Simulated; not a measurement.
A starting guess for AlNi:

```xyz
4
Lattice="0.0000 2.9191 2.9191 2.9191 0.0000 2.9191 2.9191 2.9191 0.0000" Properties=species:S:1:pos:R:3 pbc="T T T"
Al     1.4596     1.4596     1.4596
Al     0.0000     0.0000     0.0000
Ni     2.9191     2.9191     2.9191
Ni     4.3787     4.3787     4.3787
```
Starting moments (μB, in the order of the atoms Al Al Ni Ni): 0.0 0.0 2.0 2.0.

Task: What pressure does the unnamed program at the PBE level (PAW) find here?

Result: 0.6 GPa.

Task: Cell and atoms are relaxed under the start's symmetry. What changes?

Result: The volume grows by 0.4 % and the energy changes by 0 meV/atom; space group Fd-3m. Structure at the end of this first relaxation, on a coarse k-mesh:
```xyz
4
Lattice="0.0000 2.9234 2.9234 2.9234 0.0000 2.9234 2.9234 2.9234 0.0000" Properties=species:S:1:pos:R:3 pbc="T T T"
Al     1.4617     1.4617     1.4617
Al     0.0000     0.0000     0.0000
Ni     2.9234     2.9234     2.9234
Ni     4.3851     4.3851     4.3851
```

A made-up cell: these elements were put on the sites of a structure type; neither database checked (COD, Materials Project) lists it. It is not the phase usual at ambient conditions (space group No. 221). Symmetry was held in the PBE relaxation; its stability against distortions is not shown here. The workflow began spin-polarised and lost its moments.

Potentials: the later of the program's two PAW sets.
